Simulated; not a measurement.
LaBi (rock salt, space group No. 225), a = b = c = 6.5019 Å, α = β = γ = 90.00°; the cell used has 2 atoms.

Relaxed with LDA.

Q: Decompose the optical modes at the zone centre into irreducible representations, and say which are infrared and Raman allowed.

A: Point group m-3m: Γ_opt = T1u. Infrared: T1u. Raman: none.

Q: Assign frequencies (DFPT, LDA (plane waves, PAW)).

A: T1u 112 cm⁻¹.

Space group Fm-3m (rock salt). The first step of the workflow began from a Materials Project structure, measured or hypothetical; the Crystallography Open Database files this formula in space group No. 225, but the cells were not matched. Whether it is the stable phase at ambient conditions was not checked. Symmetry was held in the LDA relaxation; of distortions, only those at the zone centre were tested. As this level gives no gap, phonon frequencies hold no LO–TO term and depend on the k-mesh and smearing (Fermi–Dirac, 0.1 eV here). Scalar-relativistic: spin–orbit coupling is off unless named, which matters more the heavier the elements.

Potentials: the later of the program's two PAW sets.
